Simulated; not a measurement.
Here is the system:

AgW:
```
AgW
1.0
    4.58749     0.00000     0.00000
    0.00000     2.70188     0.00000
    0.00000     0.00000     5.15071
W Ag
2 2
Direct
  0.25000   0.00000   0.86596
  0.75000   0.00000   0.13404
  0.25000   0.50000   0.36149
  0.75000   0.50000   0.63851
```

This is the PBEsol-relaxed structure.

Task: All from DFT-PBEsol with PAW potentials, unless another level is named. Predict the formation energy from the elements (no fitted shifts).

Result: 0.63 eV/atom.

Task: Next, the density of states at the Fermi level?

Result: 0.79 states/eV per atom (mean over ±0.08 eV).

Space group Pmma. The start of the workflow was typed in or built on a structure type; neither database checked (COD, Materials Project) lists it. Whether it is the stable phase at ambient conditions was not checked. The PBEsol relaxation kept the symmetry of its start. At this level the phase is dynamically unstable (imaginary phonons). The run is not spin-polarised. Its formation energy is positive at this level, so the cell may be metastable or incomplete. The references are the lowest solids computed at this level, not always the standard phases. Spin–orbit coupling is left out wherever it is not named.

Potentials: the earlier of the program's two PAW sets. The files were generated under PBE; for other functionals the program regenerates the frozen cores, and for LDA and PBEsol the local potential too.
